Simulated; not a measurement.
### Question
Each is relaxed and computed with an electronic-structure code at the r²SCAN level (PAW). Which is the only metal?
A) SiGe, R-3m (Si on 6c, Ge on 6c)
B) Si3Ge, P-4m2 (Si on 2g, Si on 1a, Ge on 1c)
C) Y5Ge3, P6_3/mcm (Y on 6g, Y on 4d, Ge on 6g)
D) GaGeTe, R-3m (Ga on 6c, Ge on 6c, Te on 6c)

### Answer
C, Y5Ge3, P6_3/mcm (Y on 6g, Y on 4d, Ge on 6g). Y5Ge3: metal; Si3Ge: gap 0.56 eV (indirect); GaGeTe: gap 0.60 eV (direct); SiGe: gap 0.65 eV (indirect). Typed or built starts, not in the databases checked: Si3Ge, P-4m2 (Si on 2g, Si on 1a, Ge on 1c); SiGe, R-3m (Si on 6c, Ge on 6c). Standing as an ambient phase not checked: Y5Ge3, P6_3/mcm (Y on 6g, Y on 4d, Ge on 6g); GaGeTe, R-3m (Ga on 6c, Ge on 6c, Te on 6c). Weakly bound layers, chains or molecules computed without a dispersion correction, so cells and soft constants are ill determined: GaGeTe, R-3m (Ga on 6c, Ge on 6c, Te on 6c). All cells were relaxed under the symmetry of their starts (and spin orders); stability against distortions was not tested throughout. Rows with no word on spin ran without spin polarisation. Scalar-relativistic: spin–orbit coupling is off unless named, which matters more the heavier the elements.

Potentials: the earlier of the program's two PAW sets. The files were generated under PBE; for other functionals the program regenerates the frozen cores, and for LDA and PBEsol the local potential too.
